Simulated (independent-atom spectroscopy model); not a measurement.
# EuSi₃Ir: ion backscattering

Material: EuSi₃Ir, density 7.889 g/cm³ (from a DFT-relaxed cell). Simulated ion backscattering from a thin film (Rutherford cross sections with L'Ecuyer screening, mean atomic weights, no energy loss or resonances); ideal resolution, and atoms about as light as the ion give no peak.

Input settings:

```yaml
task: "rbs"
elements: ["Eu", "Si", "Ir"]
counts: [1, 3, 1]
density: 7.889   # g/cm^3
ion: "He"
ion_energy: 2.0   # MeV
scattering_angle: 170   # deg
```

Conditions: 2 MeV ⁴He ions, scattering angle 170°.

```csv
energy (keV),assignment,relative intensity,kinematic factor,cross section (b/sr)
1131,Si,9.7,0.5657,0.247
1801,Eu,67.2,0.9007,5.15
1841,Ir,100.0,0.9207,7.67
```

Problem. How do the shares of the listed intensity compare with the atomic fractions?

Solution. Ir: 56.5 % of the intensity, 20.0 % of the atoms; Eu: 38.0 % of the intensity, 20.0 % of the atoms; Si: 5.5 % of the intensity, 60.0 % of the atoms. The Rutherford cross section grows roughly as Z².
